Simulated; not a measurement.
An input:

Input:
```yaml
crystal:
  lattice:
    - [4.1873177995, 0.0, 0.0]
    - [-2.0936588997, 3.626323588, 0.0]
    - [0.0, 0.0, 15.9007943287]
  atoms:
    - { symbol: Y, position: [0.0, 0.0, 0.75] }
    - { symbol: Y, position: [0.0, 0.0, 0.25] }
    - { symbol: Y, position: [0.0, 0.0, 0.5] }
    - { symbol: Y, position: [0.0, 0.0, 0.0] }
    - { symbol: Zn, position: [0.6666666667, 0.3333333333, 0.8535994495] }
    - { symbol: Zn, position: [0.3333333333, 0.6666666667, 0.1464005505] }
    - { symbol: Zn, position: [0.3333333333, 0.6666666667, 0.3535994495] }
    - { symbol: Zn, position: [0.6666666667, 0.3333333333, 0.6464005505] }
    - { symbol: Ge, position: [0.6666666667, 0.3333333333, 0.1145578023] }
    - { symbol: Ge, position: [0.3333333333, 0.6666666667, 0.8854421977] }
    - { symbol: Ge, position: [0.3333333333, 0.6666666667, 0.6145578023] }
    - { symbol: Ge, position: [0.6666666667, 0.3333333333, 0.3854421977] }
kpoints:
  mp_grid: { grid: [11, 11, 3] }
hamiltonian:
  xc: r2scan
  pseudopotentials: { paw: { folder: ./paw }, kind: paw }
scf:
  occupations: { method: gaussian, width: 0.05 }
relax:
  f_tol: 0.01
  max_steps: 60
  cell: { stress_tol: 0.008 }
output: { eigenvalues: true }
```

### Question
How many symmetry operations and irreducible k-points will the run report?

### Answer
24 operations, 32 of 363 k-points.

### Question
With a cutoff of 500 eV, how many plane waves at Γ?

### Answer
6135.

It took roughly 4 core-minutes on shared server cores.

Space group P6_3/mmc. The workflow started from a Materials Project entry (that database holds measured and hypothetical structures alike); the Crystallography Open Database copy checked does not list it. Whether it is the stable phase at ambient conditions was not checked. The r²SCAN relaxation kept the symmetry of its start; whether a distortion lowers the energy is not shown. No spin polarisation was allowed.

Potentials: the earlier of the program's two PAW sets. The files were generated under PBE; for other functionals the program regenerates the frozen cores, and for LDA and PBEsol the local potential too.

The program is a plane-wave DFT code.
